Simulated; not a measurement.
# How far is this InAs₃ from the hull?

The calculation used an electronic-structure code, DFT PBE, scalar-relativistic, plane waves, PAW. All cells share a 420 eV cutoff and Γ-centred k meshes spaced at most about 0.3 Å⁻¹ (about 0.25 or finer for metals, 2π included). No spin polarisation.

Energies over the elements count from the elements' standard structures at the same level, with no fitted energy shifts.

Temperature and zero-point effects are left out. The reference form of As is held partly by dispersion forces, which this level lacks.

The competitors are the elements and 2 reference phases of this chemical system (from databases or known types: In3As, InAs), relaxed at the same level; other known phases may be missing.

The candidate was reached from: TlPd3 type (I4/mmm).

```
In As
1.0
    -2.43222    2.43222    3.52262
     2.43222   -2.43222    3.52262
     2.43222    2.43222   -3.52262
In As
1 3
Cartesian
  0.0000 0.0000 0.0000
  0.0000 0.0000 3.5226
  0.0000 2.4322 1.7613
  2.4322 0.0000 1.7613
```

Question: Where does it stand against these competitors?

Answer: Not stable. Its formation energy is 0.347 eV/atom. The lowest competing mixture at this composition is this:

| phase | space group | source | share of atoms | ΔE_f (eV/atom) |
| --- | --- | --- | --- | --- |
| As | - | element | 0.5000 | -0.0005 |
| InAs | F-43m (No. 216) | Materials Project | 0.5000 | -0.244 |

The lowest database cell of As (-0.0005) lies slightly below the reference, hence the non-zero entry.

The mixture lies at -0.122 eV/atom, and the candidate lies 0.47 eV/atom above it. The candidate matches no cell in the subsets of the Crystallography Open Database and the Materials Project at hand. The margin is far too high for a likely synthesis.
